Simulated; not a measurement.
**Rb₃Ca₂MgCl₉: 35Cl NMR of the central transition**

Cell: an entry of the Crystallography Open Database (COD), relaxed with PBE at fixed cell and then changed (all 4 Mg of one site replaced by Ca, ions relaxed).

Space group P6_3/mmc (No. 194); a = 7.0950, c = 17.5780 Å, γ = 120.00°.

```csv
site,Wyckoff,site symmetry,x,y,z
Rb1,4f,3m.,0.3333,0.6667,0.0866
Rb5,2b,-6m2,0.0000,0.0000,0.2500
Mg,2a,-3m.,0.0000,0.0000,0.0000
Ca,4f,3m.,0.3333,0.6667,0.8413
Cl13,6h,mm2,0.4930,0.9861,0.2500
Cl19,12k,.m.,0.8407,0.6815,0.0788
```

One atom of each set is listed.

Method: Kohn–Sham DFT, PBE, plane waves and PAW, scalar-relativistic, 420 eV cutoff, Γ-centred 5×5×2 k-points, Fermi–Dirac smearing 0.02 eV.

35Cl has I = 3/2 and Q = -81.12 mb (Pyykkö 2018); at 28.2 T its Larmor frequency is ν₀ = 117.8 MHz. Only the quadrupole interaction is simulated: positions count from each site's isotropic chemical shift, and J coupling is left out, as are shift anisotropy and dipolar coupling, which fast spinning averages.

(1) What does the 35Cl spectrum (fast magic-angle spinning) show for each site?

## Answers

(1) 

```csv
site,first shell,C_Q (MHz),η,P_Q (MHz),δ_QIS (ppm),breadth (kHz)
Cl13,"2 Ca at 2.67 Å, angle 74°",3.42,0.40,3.51,-22.2,6.05
Cl19,"1 Mg at 2.40 Å, 1 Ca at 2.56 Å, angle 178°",-9.16,0.02,9.16,-151,38.4
```

δ_QIS = −(ν_Q²/30ν₀²)[I(I+1) − 3/4](1 + η²/3) × 10⁶ ppm with ν_Q = 3|C_Q|/[2I(2I−1)]; it falls as 1/B₀² in ppm, and the breadth as 1/B₀ in kHz.

The broadest static pattern spans 94 kHz. The table holds for spinning faster than that; slower spinning leaves sidebands.

At Cl13 V_zz stands upright on the plane of its two bonds (within 1°). At Cl19 V_zz points along the line of its two bonds (within 1°).

The substituted crystal keeps its parent's cell, where the PBE pressure is 5 GPa, so with PBE the cell would grow if it were relaxed.

Time and hardware: the run behind this (30 atoms in its input) took 76 s on 4 threads of Intel Xeon Platinum 8488C (Sapphire Rapids). Command: `dft run input.yaml --threads 4 --pin off --max-ram 8192MiB --backend cpu --events-out ev --progress --plain --runs-dir out`. The host was shared, so the time is rough. The program was a development build.
